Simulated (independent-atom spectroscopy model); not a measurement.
X-ray reflectivity of WS₂ / Al₂O₃

Simulated: specular X-ray reflectivity by Parratt recursion with Névot-Croce roughness and Henke factors; no beam divergence or background; θ is the grazing angle of incidence, not 2θ. Photon energy 17479.3 eV; layers from the top.

```csv
layer,density (g/cm³),thickness (nm),roughness of its top (nm)
WS₂,7.16,2.49,0.83
Al₂O₃,3.95,substrate,0.83
```

```
θ (°)  log₁₀ R
  0.1    -0.04
 0.15    -0.81
  0.2    -1.44
 0.25    -1.83
  0.3    -2.17
 0.35    -2.49
  0.4    -2.81
 0.45    -3.14
  0.5    -3.48
 0.55    -3.85
  0.6    -4.25
 0.65    -4.67
  0.7    -5.13
 0.75    -5.61
  0.8    -6.08
 0.85    -6.48
  0.9    -6.76
 0.95    -6.98
    1    -7.20
 1.05    -7.46
  1.1    -7.75
 1.15    -8.08
  1.2    -8.46
 1.25    -8.86
```

The reflectivity stays below one half from 0.15° on. Away from its ends the grid shows no minima deeper than 0.02 in log₁₀ R, and log₁₀ R is -8.9 at 1.25°.
